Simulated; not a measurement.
A distorted cell of Mg2Si (antifluorite type, space group Fm-3m):

```
CELL_PARAMETERS angstrom
      0.00000     3.16298     3.16298
      3.16298     0.00000     3.16298
      3.16298     3.16298     0.00000
ATOMIC_POSITIONS crystal
  Si 0.00000 0.00000 0.00000
  Mg 0.32484 0.32484 0.32484
  Mg 0.75000 0.75000 0.75000
```

Level of theory: PBEsol (plane waves to 420 eV, PAW, scalar-relativistic). k mesh 7×7×7 (Γ-centred), Fermi-Dirac smearing 0.05 eV. The energy includes the smearing's −TS. Compression counts positive. As the smearing reaches across the gap at some points, energies and forces of such displacements shift with the k mesh and the smearing. Mg2Si was relaxed with its symmetry unable to fall.

**Question.** Predict the force on every atom, in eV/Å.

**Answer.** 
| atom | Fx | Fy | Fz |
|---|---|---|---|
| Si1 | 0.154 | 0.154 | 0.154 |
| Mg2 | -0.741 | -0.741 | -0.741 |
| Mg3 | 0.588 | 0.588 | 0.588 |

**Question.** Give the stress tensor in GPa and the pressure.

**Answer.** 
```
    4.1     -2.3     -2.3
   -2.3      4.1     -2.3
   -2.3     -2.3      4.1
```
The pressure, a third of the trace, is 4.1 GPa.

**Question.** In it atom 2 sits (0.473, 0.473, 0.473) Å away from its relaxed site. What is its energy relative to the relaxed cell?

**Answer.** 779 meV/cell.

(A displaced cell: forces are minus the slopes of the energy, force constants its curvatures, and phonons follow from these.)
